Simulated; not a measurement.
GdHSe in space group P-6m2 (No. 187; Gd on 1a, H on 1c, Se on 1f) at seven volumes, DFT-r²SCAN with PAW potentials, shape and atoms relaxed at each. One row is withheld.

```
V (Å³/atom)  P (GPa)
-----------  -------
15.654             ?
16.170          5.94
16.687          2.74
17.203          0.00
17.719         -2.36
18.235         -4.39
18.751         -6.13
```

**Question.** Fit the shown pressures and predict the withheld one.

**Answer.** P = (3/2)B₀(x^(7/2) − x^(5/2))[1 + (3/4)(B′ − 4)(x − 1)] with x = (V₀/V)^(2/3). Least squares on the six rows gives V₀ = 17.203 Å³/atom, B₀ = 84.7 GPa, B′ = 4.04. At V = 15.654, x = 1.0649 and P = 9.67 GPa. The run itself gave 9.67 GPa.

The workflow started from a Materials Project entry (that database holds measured and hypothetical structures alike); the Crystallography Open Database copy checked does not list it. Whether it is the stable phase at ambient conditions was not checked. Symmetry was held in the r²SCAN relaxation; its stability against distortions is not shown here. Spin order of the final state: ferromagnetic, which is not the lowest found: on coarse meshes, all three antiferromagnetic orders tried came out slightly lower in energy (by about 1 meV/atom). Caveat: open 4f shells can settle in a state that is not the lowest. Other orbital occupations within this spin state were not tried. No Hubbard U is applied. Scalar-relativistic: spin–orbit coupling is off unless named, which matters more the heavier the elements.

Potentials: the later of the program's two PAW sets.
